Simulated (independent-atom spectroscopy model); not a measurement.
# YbVO₄: microprobe k-ratios

Material: YbVO₄, density 6.195 g/cm³ (from a cell in the Crystallography Open Database). Simulated microprobe data: single-scattering Monte Carlo (8000 tracks, Dirac elastic cross sections, Joy-Luo stopping), k-ratios against notional pure-element standards, absorption on the way out, no fluorescence or Coster-Kronig feeding. H to Be give no line. Absorption of lines under 1 keV comes from tables that are poor there, so their k-ratios are uncertain by tens of per cent; lines near an edge of the matrix are ill-defined too.

Input settings:

```yaml
task: "epma"
elements: ["Yb", "V", "O"]
counts: [1, 1, 4]
density: 6.195   # g/cm^3
beam_energy: 25.0   # keV
take_off_angle: 40   # deg
```

Beam 25 keV at normal incidence, take-off angle 40°.

```csv
line,mass share (%),k-ratio,k / mass fraction,escaping fraction,mean depth (nm)
Yb Lα,60.1,0.519,0.86,0.92,540
V Kα,17.7,0.158,0.89,0.84,610
O Kα,22.2,0.0563,0.25,0.08,730
```

Run: 0.68 s of CPU time on 1 thread of Intel(R) Xeon(R) Processor @ 2.60GHz (shared host), peak memory 0.87 GiB. The time includes the standards where they had not yet been cached.
